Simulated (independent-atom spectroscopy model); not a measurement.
## X-ray reflectivity of Ru / IrO₂ / In / Si

Calculated: specular X-ray reflectivity by Parratt recursion with Névot-Croce roughness and Henke factors; no beam divergence or background; θ is the grazing angle of incidence, not 2θ. Photon energy 10000 eV; layers from the top.

```tsv
layer	density (g/cm³)	thickness (nm)	roughness of its top (nm)
Ru	11.24	6.56	0.92
IrO₂	10.18	3.7	0.44
In	7.01	3.46	0.32
Si	2.33	substrate	0.15
```

(θ (°), log₁₀ R): (0.100, -0.01), (0.150, -0.02), (0.200, -0.03), (0.250, -0.06), (0.300, -0.10), (0.350, -0.25), (0.400, -0.71), (0.450, -1.28), (0.500, -1.45), (0.550, -1.79), (0.600, -2.53), (0.650, -2.81), (0.700, -2.57), (0.750, -2.77), (0.800, -3.49), (0.850, -3.50), (0.900, -2.99), (0.950, -2.90), (1.000, -3.09), (1.050, -3.52), (1.100, -3.91), (1.150, -3.79), (1.200, -3.74), (1.250, -3.95), (1.300, -4.49), (1.350, -5.12), (1.400, -4.65), (1.450, -4.47), (1.500, -4.54), (1.550, -4.79), (1.600, -5.05), (1.650, -5.18), (1.700, -5.23), (1.750, -5.26), (1.800, -5.15), (1.850, -4.97), (1.900, -4.84), (1.950, -4.79), (2.000, -4.81), (2.050, -4.87), (2.100, -4.97), (2.150, -5.09), (2.200, -5.22), (2.250, -5.35), (2.300, -5.46), (2.350, -5.53), (2.400, -5.57), (2.450, -5.62), (2.500, -5.69), (2.550, -5.77)

The reflectivity stays below one half from 0.4° on. Away from its ends the grid shows 5 minima deeper than 0.02 in log₁₀ R, and log₁₀ R is -5.8 at 2.55°.
